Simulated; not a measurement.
LiHS:
```yaml
crystal:
  lattice:
    - [0.00000, 2.70000, -2.65554]
    - [0.00000, 2.70000, 2.65554]
    - [5.97654, 0.00000, 0.00000]
  atoms:
    - { symbol: Li, position: [0.49457, 0.50543, 0.50000] }
    - { symbol: Li, position: [0.49457, 0.50543, 0.00000] }
    - { symbol: S, position: [0.52582, 0.00354, 0.75000] }
    - { symbol: S, position: [0.99646, 0.47418, 0.25000] }
    - { symbol: H, position: [0.00845, 0.11387, 0.25000] }
    - { symbol: H, position: [0.88613, 0.99155, 0.75000] }
```

Cartesian axes are those of the cell as given.

Task: Give the high-frequency dielectric tensor and the Born effective charge tensors of the independent atoms from DFPT, the unnamed program at the LDA level (PAW).

Result: 
ε∞:
```
3.38  0.00  0.00
0.00  3.51  0.00
0.00  0.00  3.49
```
Z* of atom 1 (Li), rows: field, columns: displacement, in e:
```
0.97  0.04  0.00
0.02  0.92  0.00
0.00  0.00  0.91
```
Z* of atom 3 (S), rows: field, columns: displacement, in e:
```
-1.07   0.00   0.00
 0.00  -1.12  -0.17
 0.00  -0.20  -1.13
```
Z* of atom 5 (H), rows: field, columns: displacement, in e:
```
0.10  0.00  0.00
0.00  0.21  0.13
0.00  0.11  0.22
```

Space group Ama2. The workflow started from an entry of the Crystallography Open Database (COD), which files this formula under 3 space groups. Its standing as an ambient phase is unchecked. The cell was relaxed with LDA under the symmetry of its start. At this level the phase is dynamically unstable (imaginary phonons).

Potentials: the later of the program's two PAW sets.
